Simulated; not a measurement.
# How far is this BP₂ from the hull?

All numbers below come from DFT PBE, scalar-relativistic, plane waves, PAW. All cells share a 420 eV cutoff and Γ-centred k meshes spaced at most about 0.3 Å⁻¹ (about 0.25 or finer for metals, 2π included). No spin polarisation.

The zero of energy is the elements' standard structures at the same level; no fitted shifts are applied. The references include black phosphorus.

These are static total energies at zero pressure. The reference form of P is held partly by dispersion forces, which this level lacks.

The competitors are the elements and 2 reference phases of this chemical system (from databases or known types: B6P, BP), relaxed at the same level; other known phases may be missing.

The candidate was reached from: 4-, 6-connected net, elements by coordination.

```
CELL_PARAMETERS angstrom
-3.10575 3.10575 1.88950
3.10575 -3.10575 1.88950
3.10575 3.10575 -1.88950
ATOMIC_POSITIONS crystal
B 0.00000 0.00000 0.00000
B 0.75000 0.25000 0.50000
P 0.37500 0.62500 0.75000
P 0.37500 0.12500 0.75000
P 0.37500 0.62500 0.25000
P 0.87500 0.62500 0.25000
```

The lowest competing mixture at this composition:

```json
{"phase": "P", "space group": "-", "source": "element", "share of atoms": "0.3333", "ΔE_f (eV/atom)": "-0.0005"}
{"phase": "BP", "space group": "F-43m (No. 216)", "source": "Materials Project", "share of atoms": "0.6667", "ΔE_f (eV/atom)": "-0.429"}
```

The lowest database cell of P (-0.0005) lies slightly below the reference, hence the non-zero entry.

**Question.** What are the hull's energy here, the candidate's formation energy and its margin?

**Answer.** The hull lies at -0.286 eV/atom, the weighted sum of the last column. The candidate has 0.497 eV/atom, which is 0.78 eV/atom above it. The candidate matches no cell in the subsets of the Crystallography Open Database and the Materials Project at hand. The margin is far too high for a likely synthesis. It holds P–P bonds in all directions (shortest 2.39 Å).
